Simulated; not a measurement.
According to plane-wave PAW r²SCAN, CoO in the nearly rock salt structure (R-3m) relaxes to a = 2.995 Å, c = 7.304 Å. Co has 6 nearest neighbours from 2.11 Å (octahedral); O has 6 nearest neighbours from 2.11 Å (octahedral). Against the elements it lies at -1.05 eV/atom, with no fitted shifts.

It is gapped at this level: 0.86 eV (indirect). The valence maximum lies at F and the conduction minimum at T, both in the zone of the antiferromagnetic cell, which is doubled along c. The electron mass is 1.3, 1.3, 2.8 mₑ (principal values). The hole mass is 3.2, 5.3, 9.5 mₑ (principal values). The magnetic state found is antiferromagnetic.

The bulk modulus is 198 GPa. Bader charges are Co +1.32, O -1.32 e.

The cell lies within 0.08 Å of space group Fm-3m (rock salt), so the lower symmetry may be a remainder of the relaxation or due to the spin order. The r²SCAN relaxation kept the symmetry of its start, as lowered by the spin order. Magnetic state: antiferromagnetic, chosen from 4 collinear starts compared on coarse meshes (ties went to the first, and starts can fall back to one state), not a proven ground state. Textbook magnetic order: antiferromagnetic. Other orbital occupations within this spin state were not tried. No Hubbard U is applied. The references are the lowest solids computed at this level, not always the standard phases (solids in place of the gases).

Potentials: the later of the program's two PAW sets.
